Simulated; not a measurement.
## Scan of one atom of the cell for TiPbO3 (cubic perovskite)

TiPbO3 (cubic perovskite)

```
CELL_PARAMETERS angstrom
      3.91924     0.00000     0.00000
      0.00000     3.91924     0.00000
      0.00000     0.00000     3.91924
ATOMIC_POSITIONS crystal
  Pb 0.00000 0.00000 0.00000
  Ti 0.50000 0.50000 0.50000
  O  0.00000 0.50000 0.50000
  O  0.50000 0.50000 0.00000
  O  0.50000 0.00000 0.50000
```

In each cell atom 5 (O, nearest neighbour Ti at 1.960 Å; its periodic images, 3.9 Å or more away, move with it) moves by s·(0.577, 0.577, 0.577) (along Cartesian [111]), the rest being held.

Method: PBEsol (plane waves to 420 eV, PAW, scalar-relativistic). k mesh 7×7×7 (Γ-centred), Fermi-Dirac smearing 0.05 eV. E stands for the smeared free energy. Stress and pressure are positive under compression. F∥ is the force on the atom along that direction. F⊥ is the part of the force across the line. Spin-orbit coupling is left out, though Pb is heavy. This is a high-temperature form of TiPbO3. TiPbO3 is run without spin polarisation. TiPbO3 was relaxed with its symmetry unable to fall. ΔE is measured from the undisplaced structure.

```
s (Å)   ΔE (meV/cell)  |F⊥| (eV/Å)  P (GPa)  F∥ (eV/Å)
------  -------------  -----------  -------  ---------
-0.200          108.8        0.670     1.20      1.124
-0.160           68.8        0.512     0.77      0.879
-0.120           38.3        0.370     0.44      0.647
-0.080           16.9        0.240     0.20      0.425
-0.040            4.2        0.118     0.05      0.210
0.000             0.0        0.000     0.01      0.000
0.040             4.2        0.118     0.05     -0.210
0.080            16.9        0.240     0.20     -0.425
0.120            38.3        0.370     0.44     -0.647
0.160            68.8        0.512     0.77     -0.879
0.200           108.8        0.670     1.20     -1.124
```

Key numbers:

The energy at s = 0.200 Å is 108.8 meV/cell and the force along the line at s = -0.200 Å comes out as 1.12 eV/Å. The force constant k = d²E/ds² at s = 0 (finite differences) is 5.25 eV/Å². Symmetry of the curve: even: the same for both signs. Shape of the curve: a single well with its minimum at or next to zero displacement. Harmonic estimate at the end of the scan: ½ks² = 104.9 meV/cell against the computed 108.8 meV/cell, so the well is close to harmonic there.

The 11 points together took roughly 3 core-minutes.

(For displaced atoms, the force is minus the slope of the energy, and its curvature is a force constant, which sets phonon frequencies.)
